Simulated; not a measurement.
Crystals of one structure type (zinc blende) and one family of elements, relaxed and computed with LDA (plane waves, PAW).

```csv
crystal,gap (eV),electron conductivity mass (mₑ)
GaAs,0.49,0.028
InP,0.58,?
BAs,1.10,0.29
BP,1.14,0.31
AlAs,1.32,0.31
GaP,1.38,0.30
```

Q: Fit a straight line to ln m* against ln E_g and predict the withheld value.

A: Least squares on the 5 shown rows: ln m* = 2.46 × ln E_g + (-1.727), with a scatter of 21 %. For InP this gives 0.047. The run itself gave 0.046, but so close a match is partly luck, and the slope is no physical law. GaAs and InP have direct gaps with light electrons at Γ, while the other four have indirect gaps with heavy electrons in valleys near X. The slope therefore hangs on GaAs alone, and among the four indirect crystals the mass hardly changes with the gap.

All cells were relaxed under the symmetry of their starts (and spin orders); stability against distortions was not tested throughout. Scalar-relativistic: spin–orbit coupling is off unless named, which matters more the heavier the elements.

Potentials: the later of the program's two PAW sets.
